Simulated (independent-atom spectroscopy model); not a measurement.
Model calculation of the specular X-ray reflectivity by Parratt recursion with Névot-Croce roughness and Henke factors; no beam divergence or background; θ is the grazing angle of incidence, not 2θ. Photon energy 10000 eV (λ = 1.2398 Å).

Q: A film of Fe lies on InP (density 4.81 g/cm³, roughness 0.76 nm). What thickness, density and surface roughness give this curve?

(θ (°), log₁₀ R): (0.100, -0.03), (0.150, -0.04), (0.200, -0.07), (0.250, -0.15), (0.300, -0.34), (0.350, -0.69), (0.400, -1.27), (0.450, -1.96), (0.500, -2.06), (0.550, -1.98), (0.600, -2.07), (0.650, -2.32), (0.700, -2.69), (0.750, -3.03), (0.800, -3.04), (0.850, -2.96), (0.900, -2.99), (0.950, -3.13), (1.000, -3.36), (1.050, -3.62), (1.100, -3.74), (1.150, -3.72), (1.200, -3.71), (1.250, -3.77), (1.300, -3.91), (1.350, -4.09), (1.400, -4.24), (1.450, -4.31), (1.500, -4.32), (1.550, -4.36), (1.600, -4.44), (1.650, -4.56), (1.700, -4.69), (1.750, -4.78), (1.800, -4.85), (1.850, -4.90), (1.900, -4.96), (1.950, -5.04), (2.000, -5.14), (2.050, -5.23)

A: The curve was made with thickness 10.3 nm, density 7.42 g/cm³ and roughness 0.36 nm. In a fit the fringe spacing fixes the thickness, the fringe contrast, and the critical angle where the film's is the higher one, the density, and the decay at high angle the roughness. Three successive clear minima on this grid, from 0.5° to 1.1°, give λ/(2Δsin θ) ≈ 12 nm without a refraction correction.
